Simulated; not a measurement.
The relaxed structure here is a generated cell of RbVF3: the first start was made by placing the elements on the sites of a structure type, and the end was not matched to a known phase here, so it may be hypothetical.

The end point of a relaxation of RbVF3. Space group P4mm (No. 99). Level of theory: r2SCAN (plane waves to 500 eV, PAW, scalar-relativistic).

Space group P4mm (No. 99); a = b = 3.661 Å, c = 6.628 Å, α = β = γ = 90.00°

```json
[
 {"atom": "Rb", "site": "1b", "symmetry": "4mm", "x": "0.5000", "y": "0.5000", "z": "0.5512"},
 {"atom": "V", "site": "1a", "symmetry": "4mm", "x": "0.0000", "y": "0.0000", "z": "0.1201"},
 {"atom": "F", "site": "1b", "symmetry": "4mm", "x": "0.5000", "y": "0.5000", "z": "0.9320"},
 {"atom": "F", "site": "2c", "symmetry": "2mm.", "x": "0.0000", "y": "0.5000", "z": "0.2514"}
]
```

For RbVF3, the volume per atom comes out as 17.77 Å³ and the density is 3.61 g/cm³. The band gap comes out as zero (metallic) and the density of states at the Fermi level is about 0.30 states/eV/atom (0.05 eV Fermi–Dirac broadening, 13×13×7 k-mesh). The magnetic moment is net 0.60 μB/atom, ferromagnetic, the shortest distances is F–V 2.03 Å; F–Rb 2.52 Å; F–F 2.59 Å and the k-mesh is 13×13×7.

Spin state reached: ferromagnetic (net 0.60 μB/atom), from parallel starting moments; other spin orders were not run from this start. No Hubbard U is applied. The program's look for a lower electronic state was skipped, cut short or left open in this run.

The run could not lose the symmetry of its start: the end is stationary, and may be a saddle point rather than a minimum.
